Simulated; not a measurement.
GeO2:
```cif
data_Ge2O4
_chemical_formula_sum 'Ge2 O4'
_space_group_name_H-M_alt 'P42/mnm'
_space_group_IT_number 136
_space_group_name_Hall '-P 4n 2n'
_cell_length_a 4.42833
_cell_length_b 4.42833
_cell_length_c 2.88437
_cell_angle_alpha 90.000
_cell_angle_beta 90.000
_cell_angle_gamma 90.000
loop_
_atom_site_label
_atom_site_type_symbol
_atom_site_symmetry_multiplicity
_atom_site_Wyckoff_symbol
_atom_site_fract_x
_atom_site_fract_y
_atom_site_fract_z
_atom_site_occupancy
Ge1 Ge 2 a 0.00000 0.00000 0.00000 1
O1 O 4 f 0.30630 0.30630 0.00000 1
```

Relaxed at zero pressure with plane-wave PAW PBEsol.

The volume is raised by 3 % and shape and atoms relax at that volume. What pressure results, and how do the axes share the change?

-6.0 GPa; a 1.3 %, b 1.3 %, c 0.4 %; the energy rises by 5 meV/atom.

The gap sampled on the k-mesh is 1.56 eV before. And after?

1.25 eV.

Give the new structure.


Space group P4₂/mnm (No. 136); a = b = 4.4859 Å, c = 2.8952 Å, α = β = γ = 90.00°

| atom | site | symmetry | x | y | z |
|---|---|---|---|---|---|
| Ge | 2a | m.mm | 0.0000 | 0.0000 | 0.0000 |
| O | 4f | m.2m | 0.3075 | 0.3075 | 0.0000 |

The phase is kept; no other phase was compared at this pressure.

Space group P4_2/mnm (rutile). The PBEsol relaxation kept the symmetry of its start. Scalar-relativistic: spin–orbit coupling is off unless named, which matters more the heavier the elements.

Potentials: the earlier of the program's two PAW sets. The files were generated under PBE; for other functionals the program regenerates the frozen cores, and for LDA and PBEsol the local potential too.
